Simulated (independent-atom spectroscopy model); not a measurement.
Calculated thin-foil intensities (RBEB ionisation, xraylib yields and rates) for an ideal detector. Only a fixed set of main lines is modelled (Kα, Kβ; from Sc Lℓ, Lη, Lα, Lβ1-4,6,15, Lγ1-3; from Gd Mα and Mβ, which are rough), and Siegbahn partners within 80 eV are merged at their weighted mean. Lines under 0.5 % are left out. Conditions: 120 keV beam, spectrum up to 10 keV.

Q: Which composition gives this spectrum?

```
energy (keV)  relative intensity
       0.556                 8.2
       0.568                 2.4
       0.637                61.6
       0.648                19.0
       0.720                 3.7
       1.902                 3.8
       1.996                 1.1
       2.010                83.0
       2.136                 3.7
       2.166               100.0
       2.257                35.9
       2.312                0.64
       2.329                 8.1
       2.367                 2.4
       2.462                0.89
       2.664                 1.2
       5.895                90.2
       6.490                12.1
```

In this model the signal per atom, relative to the largest, is 0.902 for the peak at 5.895, 1.00 for the peak at 2.166, 0.830 for the peak at 2.010.

A. Mn₂NbP₁₂
B. MnNbP
C. Mn₂Nb₂P
D. Mn₂Nb₂P₃

A: B. Assignments: 0.556 Mn Lℓ, 0.568 Mn Lη, 0.637 Mn Lα1,2, 0.648 Mn Lβ1, 0.720 Mn Lβ3,4, 1.902 Nb Lℓ, 1.996 Nb Lη, 2.010 P Kα1,2, 2.136 P Kβ1,3, 2.166 Nb Lα1,2, 2.257 Nb Lβ1, 2.312 Nb Lβ6, 2.329 Nb Lβ3,4, 2.367 Nb Lβ2,15, 2.462 Nb Lγ1, 2.664 Nb Lγ2,3, 5.895 Mn Kα1,2, 6.490 Mn Kβ1,3. Intensity over signal per atom gives Mn 90.2/0.902 ≈ 100, Nb 100.0/1.00 ≈ 100, P 83.0/0.830 ≈ 100, in the ratio 1 : 1 : 1.
